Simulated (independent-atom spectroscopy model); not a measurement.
**Angle-resolved photoemission from 7 nm GaAs on Si**

Calculated: angle-resolved photoelectron peak ratio of a uniform film on a substrate, with effective attenuation lengths from TPP-2M inelastic mean free paths (nominal band gaps) corrected for elastic scattering by the single-scattering albedo, Dirac-Hartree-Slater cross sections, magic-angle geometry in the dipole approximation. Angles are from the surface normal. Film GaAs (5.01 g/cm³) on Si (2.33 g/cm³), photon energy 1253.6 eV, peaks As 3p3/2 (film) and Si 2s (substrate).

Attenuation lengths: 2.04 nm for the film peak in the film, 2.02 nm for the substrate peak in the film and 2.33 nm in the substrate.

The ratio is R = R∞·[1 − exp(−d/(L_f cos θ))]/exp(−d/(L_s cos θ)), with L_f and L_s the first two lengths and R∞ = 1.022 the ratio of the bulk signals, which holds the third.

| emission angle (°) | film/substrate ratio |
| --- | --- |
| 0 | 31.4 |
| 10 | 33.2 |
| 20 | 39.4 |
| 30 | 54.3 |
| 40 | 92.2 |
| 45 | 135 |
| 50 | 220 |
